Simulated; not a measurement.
Mn₃Ge:
```yaml
crystal:
  lattice:
    - [0.00000, 2.83484, 2.83484]
    - [2.83484, 0.00000, 2.83484]
    - [2.83484, 2.83484, 0.00000]
  atoms:
    - { symbol: Mn, position: [0.25000, 0.25000, 0.25000] }
    - { symbol: Mn, position: [0.75000, 0.75000, 0.75000] }
    - { symbol: Mn, position: [0.50000, 0.50000, 0.50000] }
    - { symbol: Ge, position: [0.00000, 0.00000, 0.00000] }
```
The run is spin-polarised; directions of the spins, atom by atom: ↓ ↓ ↑ 0.

Relaxed with PBEsol. Special points in fractions of this cell's reciprocal vectors: Γ (0.000, 0.000, 0.000); X (0.500, 0.000, 0.500); U (0.625, 0.250, 0.625); K (0.375, 0.375, 0.750); L (0.500, 0.500, 0.500); W (0.500, 0.250, 0.750).

### Question
List the band energies nearest the Fermi level at these points for DFT-PBEsol with PAW potentials.

### Answer
In eV from the Fermi level; about four levels below and three above (degenerate sets whole), none deeper than 8.9 eV; points with the same levels are listed once.

```
k                            below                above
---  -----------------------------  -------------------
Γ ↑  -2.66 -2.66 -2.66 -0.10 -0.10       0.86 0.86 0.86
X ↑        -1.83 -1.09 -0.29 -0.29  0.18 0.74 1.00 1.00
U ↑        -1.15 -0.91 -0.75 -0.58       0.06 0.51 1.05
L ↑  -0.45 -0.45 -0.44 -0.26 -0.26       0.53 0.53 0.81
W ↑        -1.10 -1.10 -0.49 -0.31       0.23 0.39 0.39
Γ ↓  -3.41 -3.41 -1.49 -1.49 -1.49       0.23 0.23 0.23
X ↓  -2.02 -2.02 -0.90 -0.90 -0.18       0.54 0.71 0.87
U ↓        -1.62 -1.28 -1.11 -0.70       0.87 0.90 1.17
L ↓  -1.95 -1.95 -1.13 -1.13 -1.06       0.91 0.91 1.47
W ↓        -1.50 -1.50 -1.02 -0.65  0.99 0.99 1.13 1.13
```

Space group Fm-3m. The first step of the workflow began from a Materials Project structure, measured or hypothetical; the Crystallography Open Database copy checked does not list it. Whether it is the stable phase at ambient conditions was not checked. The PBEsol relaxation kept the symmetry of its start, which this spin order does not lower; whether a distortion lowers the energy is not shown. The final state is ferrimagnetic, chosen from 4 collinear starts compared on coarse meshes (ties went to the first, and starts can fall back to one state), not a proven ground state. Spin–orbit coupling is left out wherever it is not named.

Potentials: the later of the program's two PAW sets.
